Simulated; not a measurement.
Here is the system:

NbN (rock salt) is sheared across one {110} plane: the third cell vector gains the shift, so faults repeat every 4.7 Å. The cut lies between planes 1.56 Å apart; the cell height is held.

```xyz
6
Lattice="3.1263 0.0000 0.0000 0.0000 4.4213 0.0000 1.5631 2.2106 4.6894" Properties=species:S:1:pos:R:3 pbc="T T T"
N      1.3026     1.8422     3.9079
N      1.3026     1.8422     0.7816
N      2.8658     4.0528     2.3447
Nb     1.3026     4.0528     3.9079
Nb     1.3026     4.0528     0.7816
Nb     2.8658     1.8422     2.3447
```

In-plane vectors a = (3.126, 0.000) Å, b = (0.000, 4.421) Å, area 13.82 Å². The shift is s times the vector a (length 3.126 Å), so s = 1 restores the start. Atoms relax along the normal only. γ = [E(shift) − E(0)] / area.

Method: PBE (plane waves to 420 eV, PAW, scalar-relativistic). k mesh 13×13×13 (Γ-centred), Fermi-Dirac smearing 0.05 eV. Energies are extrapolated to zero smearing. Some relaxations began with atoms very close together and may have settled on another branch. With partly filled bands, the k mesh leaves noise in γ, roughly 0.02 J/m² as judged from a few cases. Faults lie only 4.7 Å apart, and holding the cell height raises γ above its relaxed value. NbN is run without spin polarisation. NbN was relaxed with its symmetry unable to fall. This is a high-temperature form of NbN. The zero of γ is zero shift.

The scan covers s from 0.000 to 0.917 in 12 points.

At which s is γ highest?

s = 0.500.

Does γ have a local minimum between the ends of the line, and at which s?

No computed point is one.

What is the highest γ among twelve even steps of s?

2.19 J/m².

(The slope of γ gives the shear force per area between the displaced halves; near zero shift its curvature is an elastic stiffness.)
